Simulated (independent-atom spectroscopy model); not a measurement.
Model calculation of the refractive index n = 1 − δ + i β from Henke atomic scattering factors, independent atoms; the tables cover 30 eV to 30 keV.

The intended calculation: DySeClO₃, density 4.738 g/cm³, photon energy 8047.8 eV.

Problem. This was typed. What does the program do?

```yaml
formula: DySeClO3
density: 4.738   # g/cm3
photon_energy: 8.0478   # eV
```

Solution. It refuses the input: photon energy outside the tables. The energy was typed in keV where eV is read. The sound input gives δ = 1.224e-05 and β = 1.113e-06.
